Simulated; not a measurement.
Sr2TeO as one 4-atom ordering (P4/mmm) on the rocksalt lattice, relaxed with r2SCAN, was run under altered settings. All numbers are computed, without spin polarisation but where a row says otherwise.

```yaml
crystal:
  lattice:
    - [4.35631, 0.00000, 0.00000]
    - [0.00000, 4.35631, 0.00000]
    - [0.00000, 0.00000, 6.17239]
  atoms:
    - { symbol: O, position: [0.00000, 0.00000, 0.00000] }
    - { symbol: Sr, position: [0.00000, 0.00000, 0.50000] }
    - { symbol: Te, position: [0.50000, 0.50000, 0.50000] }
    - { symbol: Sr, position: [0.50000, 0.50000, 0.00000] }
```

The base run's other keys:
```yaml
kpoints:
  mp_grid: { grid: [4, 4, 2] }
hamiltonian:
  xc: hse06
scf:
  occupations: { method: fixed }
  n_extra_bands: 5
```

It takes 15 iterations with 2293 plane waves at 420 eV and 12 k points, and leaves a mean stress of -0.01 GPa. The gap over this mesh is 2.452 eV. It ran on 4 threads of Arm Neoverse N1, on a shared host.

Outcomes, with energy and stress as changes against the base:
```
                                  setting    outcome  ΔF (meV/atom)  Δ mean stress (GPa)  gap on the mesh (eV)  iterations  wall time
PBE hybrid, exx coeff 0.05, omega 0.5 1/Å  converged              –                 +0.6                 1.565          11       25 s
    PBE hybrid, exx coeff 0.3, unscreened  converged              –                 -0.2                 3.500          16       26 s
PBE hybrid, exx coeff -0.2, omega 0.5 1/Å    refused              –                    –                     –           –     0.04 s
                     scf.mixing.beta: 1.0  converged            0.0                  0.0                 2.452          17       27 s
```
A dash marks a value that wasn't obtained or can't be compared. Stress is positive in compression. The base took 26 s. The base's mesh is coarse for a hybrid, so its own values aren't converged.

- PBE hybrid, exx coeff 0.05, omega 0.5 1/Å. That is 5 % exact exchange, screened with ω = 0.5 1/Å, against HSE06's 25 % screened at 0.208 1/Å. The mean stress moves by +0.6 GPa and the gap on the mesh by -0.887 eV (to 1.565). Totals of different functionals aren't comparable.
- PBE hybrid, exx coeff 0.3, unscreened. That is 30 % exact exchange, at all ranges, against HSE06's 25 % screened at 0.208 1/Å. The mean stress moves by -0.2 GPa and the gap on the mesh by +1.048 eV (to 3.500). Totals of different functionals aren't comparable.
- PBE hybrid, exx coeff -0.2, omega 0.5 1/Å. The program doesn't start. Error: invalid value for `hamiltonian.xc.exx.coeff`: must be finite and in (0, 1]; got -0.2

Within 1 meV an atom, 0.1 GPa and 0.005 eV of the base stay: scf.mixing.beta: 1.0.

Spin-orbit coupling is left out, which matters wherever the heavy atoms make up the band edges.

The program warns that its thresholds are loose for a hybrid's stress.

The meshes of the hybrids are coarse, so their gaps aren't converged to the digits shown.
